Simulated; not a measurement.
A run. Input:

Input:
```yaml
crystal:
  lattice:
    - [2.8689011103, 0.0, 0.0]
    - [-1.4344505551, 2.4845412425, 0.0]
    - [0.0, 0.0, 37.0]
  periodic: [true, true, false]
  atoms:
    - { symbol: O, position: [0.3333333333, 0.6666666667, 0.4276023863] }
    - { symbol: Mo, position: [0.6666666667, 0.3333333333, 0.4607967543] }
    - { symbol: N, position: [0.0, 0.0, 0.5040710823] }
    - { symbol: Mo, position: [0.3333333333, 0.6666666667, 0.5397348315] }
    - { symbol: O, position: [0.0, 0.0, 0.5723976137] }
kpoints:
  mp_grid: { grid: [24, 24, 1] }
hamiltonian:
  xc: r2scan
  dispersion: d4
  pseudopotentials: { kind: paw }
scf:
  occupations: { method: gaussian, width: 0.05 }
relax:
  f_tol: 0.005
  max_steps: 150
output:
  eigenvalues: true
  stress: true
  write_potential: true
  volumetric_format: []
```

Output (shortened):

```
WARN output.stress: scf.convergence.dr2_threshold = 2.5e-8 eV (the default of a walk held to its f_tol) is looser than the 5e-10 eV advised for a printed …
Pseudopotential: O, paw, valence charge 6
Pseudopotential: Mo, paw, valence charge 14
Pseudopotential: N, paw, valence charge 5
Functional definition: r2SCAN
Crystal: 5 atoms, lattice volume = 263.732 Å³
Basis set: ecut = 500 eV, 6627 PW (Γ), exchange–correlation on 96×96×1080 points (64 copies of the dense FFT grid, shifted against one another)
Bands: 28, of which v1, the nominal top of the filled ones, is band 23 counted from 1 (22 counted from 0)
Symmetry: 6 space group operations
Space group: P3m1 (ITA 156), of the structure as read, at distance tolerance 6.4e-5 Å
k-points: 61 of 576 (time reversal used)
SCF 1 converged in 9 iterations: F = -11458.431315 eV  dr2 = 1.83e-7
relax step   1: F+E_penalty+E_count = -11458.43131547 eV  Δ(F+E_penalty+E_count) = +0.000e0 eV  max|allowed force component| = 6.645e-1 eV/Å  Δτ_max = 0.0000 Å  (9 SCF iters, dr2 threshold 6.25e-7 eV, accepted)
Crystal: 5 atoms, lattice volume = 263.732 Å³
SCF 2 converged in 7 iterations: F = -11458.453945 eV  dr2 = 3.91e-6
  Residual-converged pass: ⟨swp⟩=1.1  Hψ=1965  notcnv=0  max |occ|·‖R‖ = 7.1e-9 eV (tolerance 1.0e-8 eV)  dr2=3.91e-6  dr2_τ=8.67e-8  dr2_onsite=2.56e-8  max |Δocc| = 2.2e-11
relax step   2: F+E_penalty+E_count = -11458.45394516 eV  Δ(F+E_penalty+E_count) = -2.263e-2 eV  max|allowed force component| = 1.993e-1 eV/Å  Δτ_max = 0.0598 Å  (7 SCF iters, dr2 threshold 2.76e-5 eV, accepted)
Crystal: 5 atoms, lattice volume = 263.732 Å³
SCF 3 converged in 5 iterations: F = -11458.455450 eV  dr2 = 2.69e-7
relax step   3: F+E_penalty+E_count = -11458.45544977 eV  Δ(F+E_penalty+E_count) = -1.505e-3 eV  max|allowed force component| = 7.004e-2 eV/Å  Δτ_max = 0.0069 Å  (5 SCF iters, dr2 threshold 2.48e-6 eV, accepted)
Crystal: 5 atoms, lattice volume = 263.732 Å³
SCF 4 converged in 5 iterations: F = -11458.455571 eV  dr2 = 3.03e-7
relax step   4: F+E_penalty+E_count = -11458.45557136 eV  Δ(F+E_penalty+E_count) = -1.216e-4 eV  max|allowed force component| = 2.286e-2 eV/Å  Δτ_max = 0.0022 Å  (5 SCF iters, dr2 threshold 4.41e-7 eV, accepted)
Crystal: 5 atoms, lattice volume = 263.732 Å³
SCF 5 converged in 6 iterations: F = -11458.455592 eV  dr2 = 4.56e-8
relax step   5: F+E_penalty+E_count = -11458.45559239 eV  Δ(F+E_penalty+E_count) = -2.103e-5 eV  max|allowed force component| = 2.218e-4 eV/Å  Δτ_max = 0.0012 Å  (6 SCF iters, dr2 threshold 5.57e-8 eV, accepted)
Crystal: 5 atoms, lattice volume = 263.732 Å³
SCF 6 converged in 2 iterations: F = -11458.455592 eV  dr2 = 1.26e-8
relax step   6: F+E_penalty+E_count = -11458.45559242 eV  Δ(F+E_penalty+E_count) = -2.959e-8 eV  max|allowed force component| = 3.612e-4 eV/Å  Δτ_max = 0.0000 Å  (2 SCF iters, accepted)
Crystal: 5 atoms, lattice volume = 263.732 Å³
SCF 7 converged in 2 iterations: F = -11458.455592 eV  dr2 = 9.79e-9
WARN: The output density's exchange-correlation potential varies sharply where the density is thin …
SCF converged after 2 iterations
Stability not checked: this state was not tested for a lower state beside it, because too few of the mixer's solves of this state at the end of the SCF gave a …
Free energy (F): -11458.455592 eV
Harris-Foulkes:  -11458.455592 eV  (|F-HF|=5.13e-9)
Internal energy: -11458.451511 eV  (E = F + TS)
E sigma→0 (E₀):  -11458.453552 eV
Entropy (-TS):   -0.004082 eV (-0.816 meV/atom)
Fermi energy:    -6.610245 eV
--- Per-component energies (eV) ---
  E_band       = -1241.212122
  E_kinetic    = 1362.634092
  E_local      = -186193.342671  (includes V_loc(G=0)·N_el)
  E_nonlocal   = 422.864626
  E_hartree    = 92150.365788
  E_xc         = -562.614321
  E_vxc        = -806.711402  (∫ρ·V_xc dr)
  E_paw        = -6881.135344  (= ΣΔE_a)
  E_vpaw       = -379.494683  (= ΣTr[D̂ρ^β])
  E_aug_tail   = 0.001996  (compensation charges beyond the density's cutoff)
  E_vtau       = 52.102592  (kinetic-family band-sum trace: ∫τ·v_τ [+ j·A + Jᵃ·Aᵃ] dr)
  E_ewald      = 88243.802475
  E_disp       = -0.492298  (pairwise vdW)
  E_core_change = -0.535854  (= ΣΔE_core)
  E_smearing   = -0.004082  (= −TS)
  E_closure    = 0.000000  (closes the sum)
  Σ components = -11458.455592   (vs F -11458.455592, Δ=0.00e0)
--- Forces (eV/Å), atoms counted from 1 ---
  atom   1  O      0.00000000     0.00000000    -0.00025534
  atom   2  Mo     0.00000000     0.00000000     0.00014680
  atom   3  N      0.00000000     0.00000000     0.00011625
  atom   4  Mo     0.00000000     0.00000000     0.00014920
  atom   5  O      0.00000000     0.00000000    -0.00018823
  max |Σ_I F_I| component: 3.13e-5 eV/Å
--- 2D stress c σ (N/m, compression-positive) ---
       -7.512136       0.000000       0.000000
        0.000000      -7.512136       0.000000
        0.000000       0.000000       0.000000
  P = ½ c Tr σ = -7.5121 N/m
--- Band table (eV; the first three rows and the last of 61) ---
  k-point 0: bands = ["-71.6585", "-70.5807", "-45.0963", "-44.5041", "-44.5041", "-44.0122", "-43.4535", "-43.4535", "-27.9186", "-26.9529", "-24.2790", "-15.4302", "-13.2299", "-12.9721", "-12.9721", "-12.1516", "-12.1516", "-10.8464", "-10.8464", …
  k-point 1: bands = ["-71.6560", "-70.5782", "-45.0920", "-44.5239", "-44.5082", "-44.0084", "-43.4724", "-43.4575", "-27.9040", "-26.9415", "-24.2775", "-15.3966", "-13.2097", "-13.0200", "-12.9412", "-12.1686", "-12.1478", "-11.0660", "-10.8796", …
  k-point 2: bands = ["-71.6487", "-70.5710", "-45.0793", "-44.5814", "-44.5200", "-43.9976", "-43.5275", "-43.4692", "-27.8627", "-26.9089", "-24.2717", "-15.3018", "-13.2298", "-13.0765", "-12.8514", "-12.2111", "-12.1438", "-11.4202", "-10.9650", …
  k-point 60: bands = ["-71.4916", "-70.4159", "-45.3315", "-45.1739", "-44.8036", "-44.2255", "-44.1415", "-43.7555", "-27.3269", "-26.4626", "-23.6194", "-15.2302", "-14.1044", "-14.0396", "-12.9977", "-12.8403", "-11.8845", "-11.6242", "-11.3515", …
--- Relaxed structure (6 steps of the walk, 6 accepted, 0 SCFs on fresh bases) ---
  F+E_penalty+E_count = -11458.45559242 eV   max|allowed force component| = 3.612e-4 eV/Å
  cell:  # Å, volume = 263.7324 Å³
    - [2.868901110320102, -2.886755374029156e-11, 0.0]
    - [-1.434450555135051, 2.484541242497025, 0.0]
    - [0.0, 0.0, 37.0]
  atoms:
    - { symbol: O, position: [0.3333333333333333, 0.6666666666666666, 0.42928465079321776] }
    - { symbol: Mo, position: [0.6666666666666667, 0.33333333333333326, 0.46143742564469437] }
    - { symbol: N, position: [-1.466652454751472e-17, -2.341185963239156e-17, 0.5035759101318223] }
    - { symbol: Mo, position: [0.3333333333333333, 0.6666666666666666, 0.5390266168363421] }
    - { symbol: O, position: [-1.4494471932747168e-17, -2.3067754402862455e-17, 0.571278064693924] }
```

Cost: around 9 core-minutes (rough) on shared cores.

This run is a variant of the relaxed cell: strain +2 % along x, +2 % along y, atoms relaxed.

The layer was typed in or built on a layer type; whether it exists free-standing was not checked. The run is not spin-polarised, and no magnetic state was tried, though the cell has an odd number of electrons. The strained cell keeps its size and symmetry.

Potentials: the later of the program's two PAW sets.

The program is a plane-wave DFT code.
